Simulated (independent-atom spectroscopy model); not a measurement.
DyAl₇Au₃: ion backscattering

Material: DyAl₇Au₃, density 8.014 g/cm³ (from a DFT-relaxed cell). Calculated for a thin film: kinematic factor at the mean atomic weight, Rutherford cross section in the laboratory frame with L'Ecuyer screening, area = atoms × cross section. Energy loss, isotope splitting and nuclear resonances are left out, resolution is ideal, and atoms about as light as the ion give no peak.

Input settings:

```yaml
task: "rbs"
elements: ["Dy", "Al", "Au"]
counts: [1, 7, 3]
density: 8.014   # g/cm^3
ion: "He"
ion_energy: 1.0   # MeV
scattering_angle: 160   # deg
```

Conditions: 1 MeV ⁴He ions, scattering angle 160°.

```csv
energy (keV),assignment,relative intensity,kinematic factor,cross section (b/sr)
560,Al,6.3,0.5600,0.890
909,Dy,23.4,0.9089,23.3
924,Au,100.0,0.9242,33.2
```

Question: How do the shares of the listed intensity compare with the atomic fractions?

Answer: Au: 77.1 % of the intensity, 27.3 % of the atoms; Dy: 18.1 % of the intensity, 9.1 % of the atoms; Al: 4.8 % of the intensity, 63.6 % of the atoms. The Rutherford cross section grows roughly as Z².
